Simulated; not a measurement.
A starting guess for ZnAu:

```yaml
crystal:
  lattice:
    - [3.14000, 0.00000, 0.00000]
    - [0.00000, 3.14000, 0.00000]
    - [0.00000, 0.00000, 3.14000]
  atoms:
    - { symbol: Au, position: [0.00000, 0.00000, 0.00000] }
    - { symbol: Zn, position: [0.50000, 0.50000, 0.50000] }
```

**Question.** What pressure does r²SCAN in a plane-wave PAW code find here?

**Answer.** 1.1 GPa.

**Question.** Cell and atoms are relaxed under the start's symmetry. What changes?

**Answer.** The volume grows by 0.8 % and the energy changes by 0 meV/atom; space group Pm-3m. Structure at the end of this first relaxation, on a coarse k-mesh:
```yaml
crystal:
  lattice:
    - [3.14849, 0.00000, 0.00000]
    - [0.00000, 3.14849, 0.00000]
    - [0.00000, 0.00000, 3.14849]
  atoms:
    - { symbol: Au, position: [0.00000, 0.00000, 0.00000] }
    - { symbol: Zn, position: [0.50000, 0.50000, 0.50000] }
```

Symmetry was held in the r²SCAN relaxation. Spin–orbit coupling is left out wherever it is not named.

Potentials: the later of the program's two PAW sets.
